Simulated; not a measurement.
The relaxed structure here is a generated cell of Cu: the first start was made by a random draw of sites in a space group, and the end was not matched to a known phase here, so it may be hypothetical. Known forms of Cu include space group No. 225.

One stationary structure of Cu. Space group P4₁22 (No. 91). Method: PBE (plane waves to 420 eV, PAW, scalar-relativistic).

```xyz
4
Lattice="5.3654 0.0000 0.0000 0.0000 5.3654 0.0000 0.0000 0.0000 2.4353" Properties=species:S:1:pos:R:3 pbc="T T T"
Cu     0.0000     1.6269     0.0000
Cu     0.0000     3.7385     1.2176
Cu     3.7385     0.0000     0.6088
Cu     1.6269     0.0000     1.8265
```

```yaml
volume_per_atom: 17.53 Å³
density: 6.02 g/cm³
band_gap: no gap (metallic)
Density of states at the Fermi level: about 0.25 states/eV/atom (0.05 eV Fermi–Dirac broadening, 9×9×19 k-mesh)
shortest_distances: Cu–Cu 2.38 Å
k-mesh: 9×9×19
```

Band energies at high-symmetry points (eV from the Fermi level; labels of this space group; no spin-orbit coupling), from −5 eV up to 4.7 eV:

| point | energies |
|---|---|
| Γ | -4.27 -4.21 -4.21 -3.48 -3.16 -3.16 -3.03 -2.96 -2.52 -2.32 -2.32 -2.12 -2.12 -1.66 -1.65 -1.53 -1.53 -1.45 -1.31 -1.04 -0.68 -0.28 -0.28 -0.17 4.01 |
| X | -4.19 -3.94 -3.25 -3.25 -3.06 -3.06 -2.87 -2.83 -2.68 -2.18 -2.06 -1.96 -1.94 -1.74 -1.67 -1.67 -1.53 -1.52 -1.35 -1.32 -0.42 1.10 1.51 3.02 |
| M | -3.86 -3.62 -3.47 -2.94 -2.94 -2.85 -2.67 -2.67 -2.35 -2.10 -2.02 -1.81 -1.81 -1.56 -1.51 -1.48 -1.48 -1.33 -1.33 -1.31 -0.80 |
| Z | -3.62 -3.62 -3.58 -3.58 -3.49 -3.49 -3.13 -3.13 -2.89 -2.89 -2.38 -2.38 -2.12 -2.12 -1.73 -1.73 -1.44 -1.44 -1.02 -1.02 0.94 0.94 3.86 3.86 |
| R | -4.02 -4.02 -3.61 -3.61 -3.38 -3.38 -3.03 -3.03 -2.66 -2.66 -2.22 -2.22 -1.96 -1.96 -1.69 -1.69 -1.43 -1.43 -1.14 -1.14 1.00 1.00 2.76 2.76 |
| A | -4.27 -4.27 -3.39 -3.39 -3.23 -3.23 -3.21 -3.21 -2.74 -2.74 -2.29 -2.29 -1.57 -1.57 -1.55 -1.55 -1.30 -1.30 -1.18 -1.18 0.83 0.83 2.66 2.66 4.20 4.20 |

No spin polarisation in the result.

The run could not lose the symmetry of its start, so the end can be a saddle point.
